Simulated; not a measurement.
Consider the following.

ZnIn2O4:
```yaml
crystal:
  lattice:
    - [-2.34822, 2.34822, 5.01343]
    - [2.34822, -2.34822, 5.01343]
    - [2.34822, 2.34822, -5.01343]
  atoms:
    - { symbol: In, position: [0.50000, 0.50000, 0.00000] }
    - { symbol: In, position: [0.25000, 0.75000, 0.50000] }
    - { symbol: Zn, position: [0.00000, 0.00000, 0.00000] }
    - { symbol: O, position: [0.33504, 0.85327, 0.96228] }
    - { symbol: O, position: [0.89099, 0.37277, 0.03772] }
    - { symbol: O, position: [0.14673, 0.10901, 0.48177] }
    - { symbol: O, position: [0.62723, 0.66496, 0.51823] }
```

This is the PBEsol-relaxed structure. Cartesian axes are those of the cell as given.

Problem. All from PBEsol (plane waves, PAW), unless another level is named. Predict the formation energy from the elements (no fitted shifts).

Solution. -1.31 eV/atom.

Problem. And the hole effective mass, band 2 of 2 at the edge?

Solution. 0.24 along x, 2.2 along z (mₑ).

Problem. Predict the electron effective mass.

Solution. 0.18, 0.18, 0.20 mₑ (principal values).

Problem. And the band gap?

Solution. 0.83 eV (direct).

Problem. What about the weight of the conduction-edge state by species (Voronoi cells)?

Solution. O 58 %, In 32 %, Zn 11 %.

Problem. Next, the weight of the valence-edge state by species (Voronoi cells)?

Solution. O 84 %, Zn 11 %, In 5 %.

Space group I-4. The cell is a constructed one: a structure type filled with these elements; neither database checked (COD, Materials Project) lists it. Whether it is the stable phase at ambient conditions was not checked. The PBEsol relaxation kept the symmetry of its start; of distortions, only those at the zone centre were tested. The references are the lowest solids computed at this level, not always the standard phases (solids in place of the gases). Spin–orbit coupling is left out wherever it is not named.

Potentials: the earlier of the program's two PAW sets. The files were generated under PBE; for other functionals the program regenerates the frozen cores, and for LDA and PBEsol the local potential too.
